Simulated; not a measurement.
**K2SbH5O6: Electric field gradients**

The cell is a Materials Project structure (computed, not necessarily an observed phase).

Space group P-1 (No. 2); a = 5.3786, b = 6.6846, c = 9.2445 Å, α = 83.87°, β = 75.99°, γ = 84.66°.

| site | Wyckoff | site symmetry | x | y | z |
| --- | --- | --- | --- | --- | --- |
| K1 | 2i | 1 | 0.7721 | 0.1956 | 0.9324 |
| K3 | 2i | 1 | 0.6726 | 0.7268 | 0.4245 |
| Sb | 2i | 1 | 0.9586 | 0.7351 | 0.7266 |
| H7 | 2i | 1 | 0.3537 | 0.9243 | 0.7356 |
| H9 | 2i | 1 | 0.7915 | 0.4409 | 0.6233 |
| H11 | 2i | 1 | 0.3654 | 0.5378 | 0.7857 |
| H13 | 2i | 1 | 0.7900 | 0.6569 | 0.0062 |
| H15 | 2i | 1 | 0.7849 | 0.0640 | 0.5927 |
| O17 | 2i | 1 | 0.1560 | 0.7123 | 0.5226 |
| O19 | 2i | 1 | 0.7348 | 0.7620 | 0.9344 |
| O21 | 2i | 1 | 0.1653 | 0.9515 | 0.7724 |
| O23 | 2i | 1 | 0.7208 | 0.5172 | 0.7144 |
| O25 | 2i | 1 | 0.7023 | 0.9557 | 0.6694 |
| O27 | 2i | 1 | 0.1796 | 0.5156 | 0.8238 |

One atom of each set is listed.

All values are calculated (DFT, r2SCAN, plane waves and PAW, scalar-relativistic, 500 eV cutoff, Γ-centred 5×4×3 k-points, Fermi–Dirac smearing 0.02 eV), not measured.

V_zz is the principal component of the electric field gradient with the largest magnitude, η = (V_xx − V_yy)/V_zz and C_Q = eQV_zz/h.

⁴¹K: I = 3/2, Q = 73.40 mb; ¹²¹Sb: I = 5/2, Q = -543.0 mb; 2H: I = 1, Q = 2.858 mb; O-17: I = 5/2, Q = -25.58 mb. Quadrupole moments are those of Pyykkö's year-2017 table.

**Question.** What field gradients does the calculation give at each kind of site?

**Answer.** 

```csv
site,atoms,first shell,V_zz (10²¹ V/m²),η,C_Q (MHz)
K1,2,9 O at 2.71–3.23 Å,1.42,0.34,2.52
K3,2,"10 O at 2.71–3.52 Å; also 2 Sb at 3.51–3.72 Å, 2 K at 3.67–3.90 Å, 2 O at 4.01 Å",-0.84,0.35,-1.49
Sb,2,6 O at 1.94–2.07 Å,-12.33,0.17,162
H7,2,1 O at 0.99 Å; also 1 O at 1.85 Å,3.16,0.06,0.218
H9,2,1 O at 1.01 Å; also 1 O at 1.73 Å,2.63,0.07,0.181
H11,2,1 O at 0.99 Å; also 1 O at 1.86 Å,3.11,0.07,0.215
H13,2,1 O at 0.99 Å; also 1 O at 1.88 Å,3.31,0.08,0.229
H15,2,1 O at 1.01 Å; also 1 O at 1.75 Å,2.53,0.11,0.175
O17,2,"1 Sb at 1.94 Å; also 2 H at 1.73–1.75 Å, 3 K at 2.71–3.02 Å",11.52,0.18,-7.12
O19,2,"1 H at 0.99 Å, 1 Sb at 2.02 Å, angle 110°; also 3 K at 2.71–3.23 Å",-11.77,0.93,7.28
O21,2,"1 H at 0.99 Å, 1 Sb at 2.04 Å, angle 113°; also 3 K at 2.73–2.89 Å",11.31,0.98,-7.00
O23,2,"1 H at 1.01 Å, 1 Sb at 2.05 Å; also 1 H at 1.86 Å, 3 K at 2.83–3.35 Å",-10.47,0.95,6.48
O25,2,"1 H at 1.01 Å, 1 Sb at 2.04 Å; also 1 H at 1.85 Å, 3 K at 2.91–3.16 Å",-10.74,0.94,6.64
O27,2,"1 H at 0.99 Å, 1 Sb at 2.07 Å; also 1 H at 1.88 Å, 3 K at 2.86–3.19 Å",-11.22,0.92,6.94
```

At H7, H9, H11, H13 and H15 V_zz points along its bond to O (within 2°) in each case. At Sb V_zz points along its shortest bond, to O (within 5°). At O17 V_zz points along its bond to Sb (within 3°).

At this cell the principal stresses reach 5 GPa in size with r2SCAN, which can matter for small gradients. The largest force is 0.7 eV/Å, so the atoms aren't at the calculated equilibrium and relaxing them would move these values. Without spin–orbit coupling (the program notes it for Sb) the gradients can shift by some per cent, and by up to a factor of two, as the program warns. With these PAW files V_zz is typically within 2 to 3 % of all-electron values, but misses above 10 % occur on Sb. Where η is near 1 the sign of V_zz means little.

The run behind this (28 atoms in its input) took 3 min on one thread of Arm Neoverse V2. Launch command: `dft run input.yaml --threads 1 --pin off --max-ram 2560MiB --backend cpu --events-out ev --progress --plain --runs-dir out`. The host was shared, and the program was a development build.
